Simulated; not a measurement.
A run. Input:

Input:
```yaml
crystal:
  lattice:
    - [0.0, 2.4793626733, 2.4793626733]
    - [2.4793626733, 0.0, 2.4793626733]
    - [2.4793626733, 2.4793626733, 0.0]
  atoms:
    - { symbol: Pb, position: [0.0, 0.0, 0.0] }
kpoints:
  mp_grid: { grid: [14, 14, 14] }
  band_path:
    path:
      - [[0.0, 0.0, 0.0], [0.5, 0.0, 0.5], [0.625, 0.25, 0.625]]  # Γ-X-U
      - [[0.375, 0.375, 0.75], [0.0, 0.0, 0.0], [0.5, 0.5, 0.5], [0.5, 0.25, 0.75], [0.5, 0.0, 0.5]]  # K-Γ-L-W-X
    npoints: 18
basis: { xc_grid: 2 }
hamiltonian:
  xc: pbe
  dispersion: d3bj
  pseudopotentials: { kind: paw }
scf:
  n_extra_bands: 8
  convergence: { dr2_threshold: 0.0000000001 }
  occupations: { method: gaussian, width: 0.1 }
checkpoint: { write: metal.run }
output:
  forces: true
  stress: true
  eigenvalues: true
  cutoff_correction: 700 eV
  dos:
    e_range: [-15.0, 12.0]
    de: 0.05
    nscf_kmesh: { grid: [22, 22, 22] }
    projected: { site_lists: { cell: [Pb] } }
```

Output (shortened):

```
Pseudopotential: Pb, paw, valence charge 14
Functional definition: PBE
Crystal: 1 atoms, lattice volume = 30.482 Å³
Basis set: ecut = 420 eV, 609 PW (Γ), exchange–correlation on 48×48×48 points (8 copies of the dense FFT grid, shifted against one another)
Bands: 15, of which v1, the nominal top of the filled ones, is band 7 counted from 1 (6 counted from 0)
Symmetry: 48 space group operations
Space group: Fm-3m (ITA 225), of the structure as read, at distance tolerance 3.1e-5 Å
k-points: 104 of 2744
SCF iter   1: F=—  HF=-11906.817407 eV  |F-HF|=—  |Δ(HF+E_count)|=         —  Δρ=6.28e-4  dr2=6.77e-5  ethr=1.77e-3  ⟨swp⟩=5.8  Hψ=9607  notcnv=0  defer=51
preconditioner: auto → none
SCF iter   2: F=—  HF=-11906.817084 eV  |F-HF|=—  |Δ(HF+E_count)|=   3.23e-4  Δρ=4.21e-4  dr2=2.49e-5  ethr=4.84e-7  ⟨swp⟩=2.2  Hψ=3097  notcnv=0  defer=72
SCF iter   3: F=—  HF=-11906.817096 eV  |F-HF|=—  |Δ(HF+E_count)|=   1.18e-5  Δρ=1.24e-4  dr2=2.20e-6  ethr=1.78e-7  ⟨swp⟩=2.9  Hψ=1998  notcnv=0  defer=72
SCF iter   4: F=—  HF=-11906.817100 eV  |F-HF|=—  |Δ(HF+E_count)|=   3.63e-6  Δρ=2.81e-5  dr2=2.75e-7  ethr=1.57e-8  ⟨swp⟩=2.0  Hψ=1459  notcnv=0  defer=72
SCF iter   5: F=—  HF=-11906.817099 eV  |F-HF|=—  |Δ(HF+E_count)|=   7.48e-7  Δρ=4.97e-6  dr2=1.09e-8  ethr=1.96e-9  ⟨swp⟩=2.4  Hψ=1890  notcnv=0  defer=72
SCF iter   6: F=—  HF=-11906.817099 eV  |F-HF|=—  |Δ(HF+E_count)|=   4.18e-9  Δρ=1.11e-6  dr2=5.83e-10  ethr=7.77e-11  ⟨swp⟩=2.4  Hψ=2020  notcnv=0  defer=72
SCF iter   7: F=-11906.817099 eV  HF=-11906.817099 eV  |F-HF|=3.82e-11  |Δ(HF+E_count)|=  3.11e-10  Δρ=2.69e-7  dr2=3.44e-11  ethr=1.00e-12  ⟨swp⟩=9.6  Hψ=7766  notcnv=0
SCF 1 converged in 7 iterations: F = -11906.817099 eV  dr2 = 3.44e-11
NSCF: frozen V_eff on 110 k-points
NSCF: frozen V_eff on 328 k-points
SCF converged after 7 iterations
Free energy (F): -11906.817099 eV
Harris-Foulkes:  -11906.817099 eV  (|F-HF|=3.82e-11)
Internal energy: -11906.814938 eV  (E = F + TS)
E sigma→0 (E₀):  -11906.816018 eV
Entropy (-TS):   -0.002161 eV (-2.161 meV/atom)
Estimated correction to a cutoff of 700 eV: -0.000770 eV
Fermi energy:    10.924894 eV
--- Per-component energies (eV) ---
  E_band       = -37.759798
  E_kinetic    = 289.028903
  E_local      = -1018.595663  (includes V_loc(G=0)·N_el)
  E_nonlocal   = 349.543051
  E_hartree    = 404.763159
  E_xc         = -220.882100
  E_vxc        = -132.629796  (∫ρ·V_xc dr)
  E_paw        = -10405.494319  (= ΣΔE_a)
  E_vpaw       = -334.632441  (= ΣTr[D̂ρ^β])
  E_aug_tail   = 0.000053  (compensation charges beyond the density's cutoff)
  E_ewald      = -1304.770403
  E_disp       = -0.407618  (pairwise vdW)
  E_smearing   = -0.002161  (= −TS)
  E_closure    = 0.000000  (closes the sum)
  Σ components = -11906.817099   (vs F -11906.817099, Δ=0.00e0)
  [band-id]    e_kinetic+e_local+e_nonlocal+2·e_hartree+e_vxc+e_vpaw+e_augmentation_tail = -37.759576   (vs E_band -37.759798, Δ=2.23e-4)
--- Forces (eV/Å), atoms counted from 1 ---
  atom   1  Pb     0.00000000     0.00000000     0.00000000
  max |Σ_I F_I| component: 0.0 eV/Å
--- Stress (GPa, compression-positive) ---
        0.000211       0.000000       0.000000
        0.000000       0.000211       0.000000
        0.000000       0.000000       0.000211
  P = ⅓ Tr σ = 0.0002 GPa (0.002 kbar)
--- Band table (eV; the first three rows and the last of 104) ---
  k-point 0: bands = ["-6.1872", "-6.1872", "-6.1872", "-6.0493", "-6.0493", "-0.8236", "18.2668", "18.2668", "18.2668", "20.6360", "22.1678", "23.3292", "23.3292", "23.3292", "25.5252"]
  k-point 1: bands = ["-6.1873", "-6.1798", "-6.1798", "-6.0498", "-6.0498", "-0.7258", "17.0780", "18.1434", "18.1434", "20.4048", "22.6994", "23.5483", "23.5483", "24.5271", "24.9702"]
  k-point 2: bands = ["-6.1884", "-6.1632", "-6.1632", "-6.0472", "-6.0472", "-0.4322", "14.9191", "17.8300", "17.8300", "20.1180", "23.5116", "23.9720", "24.0490", "24.0490", "24.4978"]
  k-point 103: bands = ["-6.1802", "-6.1784", "-6.0754", "-5.9975", "-5.8830", "4.2788", "9.0474", "10.0541", "11.2167", "21.0799", "21.9267", "24.1347", "24.3479", "31.0568", "31.7174"]
```

Cost: very roughly 10 core-seconds on shared cores.

The cell was relaxed with PBE+D3(BJ) under the symmetry of its start. The pairwise dispersion correction was not fitted to metals. Spin–orbit coupling is left out wherever it is not named.

Potentials: the later of the program's two PAW sets.

The program is a plane-wave DFT code.
